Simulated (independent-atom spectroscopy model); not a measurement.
X-ray reflectivity of In / Ir / HfN / Si

Simulated: specular X-ray reflectivity by Parratt recursion with Névot-Croce roughness and Henke factors; no beam divergence or background; θ is the grazing angle of incidence, not 2θ. Photon energy 17479.3 eV; layers from the top.

| layer | density (g/cm³) | thickness (nm) | roughness of its top (nm) |
| --- | --- | --- | --- |
| In | 6.42 | 25.3 | 0.75 |
| Ir | 19.92 | 12.9 | 0.27 |
| HfN | 12.15 | 26.8 | 0.77 |
| Si | 2.33 | substrate | 0.69 |

(θ (°), log₁₀ R): (0.060, -0.01), (0.070, -0.01), (0.080, -0.01), (0.090, -0.02), (0.100, -0.02), (0.110, -0.02), (0.120, -0.03), (0.130, -0.04), (0.140, -0.05), (0.150, -0.07), (0.160, -0.17), (0.170, -1.01), (0.180, -0.22), (0.190, -0.18), (0.200, -0.29), (0.210, -0.42), (0.220, -0.31), (0.230, -0.25), (0.240, -0.29), (0.250, -0.42), (0.260, -0.57), (0.270, -0.64), (0.280, -0.71), (0.290, -0.85), (0.300, -1.23), (0.310, -1.65), (0.320, -1.66), (0.330, -1.64), (0.340, -1.57), (0.350, -1.41), (0.360, -1.33), (0.370, -1.55), (0.380, -2.10), (0.390, -2.56), (0.400, -2.40), (0.410, -2.24), (0.420, -2.38), (0.430, -2.24), (0.440, -1.98), (0.450, -2.06), (0.460, -2.42), (0.470, -2.67), (0.480, -2.44), (0.490, -2.20), (0.500, -2.23), (0.510, -2.55), (0.520, -2.81), (0.530, -2.81), (0.540, -3.00), (0.550, -3.30)

The reflectivity stays below one half from 0.25° on. Away from its ends the grid shows 6 minima deeper than 0.02 in log₁₀ R, and log₁₀ R is -3.3 at 0.55°. Above the critical angle this step would barely resolve the fastest fringes.
